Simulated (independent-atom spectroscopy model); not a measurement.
Line intensities are computed for a thin foil, without absorption or detector efficiency. Only a fixed set of main lines is modelled (Kα, Kβ; from Sc Lℓ, Lη, Lα, Lβ1-4,6,15, Lγ1-3; from Gd Mα and Mβ, which are rough), and Siegbahn partners within 80 eV are merged at their weighted mean. Lines under 0.5 % are left out. Conditions: 200 keV beam, spectrum up to 10 keV.

Question: Which composition gives this spectrum?

```tsv
energy (keV)	relative intensity
1.645	62.6
1.699	18.5
2.307	100.0
2.464	6.2
3.954	1.3
4.465	33.1
4.827	14.7
4.897	5.8
5.157	5.2
5.531	2.4
5.804	1.3
6.960	1.6
7.893	34.5
8.905	2.8
9.023	14.7
9.163	3.6
9.346	6.0
```

In this model the signal per atom, relative to the largest, is 1.00 for the peak at 1.645, 0.533 for the peak at 2.307, 0.529 for the peak at 4.465.

A. Ba₄Hf₃S₁₀
B. Ba₂Hf₂S₃
C. BaHfS₃
D. Ba₂HfS₄

Answer: C. Assignments: 1.645 Hf Mα1,2, 1.699 Hf Mβ, 2.307 S Kα1,2, 2.464 S Kβ1,3, 3.954 Ba Lℓ, 4.465 Ba Lα1,2, 4.827 Ba Lβ1, 4.897 Ba Lβ3,4, 5.157 Ba Lβ2,15, 5.531 Ba Lγ1, 5.804 Ba Lγ2,3, 6.960 Hf Lℓ, 7.893 Hf Lα1,2, 8.905 Hf Lβ4, 9.023 Hf Lβ1, 9.163 Hf Lβ3, 9.346 Hf Lβ2,15. Intensity over signal per atom gives Hf 62.6/1.00 ≈ 63, S 100.0/0.533 ≈ 190, Ba 33.1/0.529 ≈ 63, in the ratio 1 : 3 : 1.
